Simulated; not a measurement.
A starting guess for GaSb:

```
CELL_PARAMETERS angstrom
      3.71549     0.00000     0.00000
     -1.85774     3.21771     0.00000
      0.00000     0.00000     3.62613
ATOMIC_POSITIONS crystal
  Ga 0.00000 0.00000 0.00000
  Sb 0.66667 0.33333 0.50000
```

Task: What pressure does DFT-PBE with PAW potentials find here?

Result: 9.0 GPa.

Task: Cell and atoms are relaxed under the start's symmetry. What changes?

Result: The volume grows by 16.4 % and the energy changes by -90 meV/atom; space group P-6m2. Structure at the end of this first relaxation, on a coarse k-mesh:
```
CELL_PARAMETERS angstrom
      3.99269     0.00000     0.00000
     -1.99634     3.45777     0.00000
      0.00000     0.00000     3.65439
ATOMIC_POSITIONS crystal
  Ga 0.00000 0.00000 0.00000
  Sb 0.66667 0.33333 0.50000
```

A made-up cell: these elements were put on the sites of a structure type; neither database checked (COD, Materials Project) lists it. It is not the phase usual at ambient conditions (space group No. 216). Symmetry was held in the PBE relaxation; its stability against distortions is not shown here. Scalar-relativistic: spin–orbit coupling is off unless named, which matters more the heavier the elements.

Potentials: the later of the program's two PAW sets.
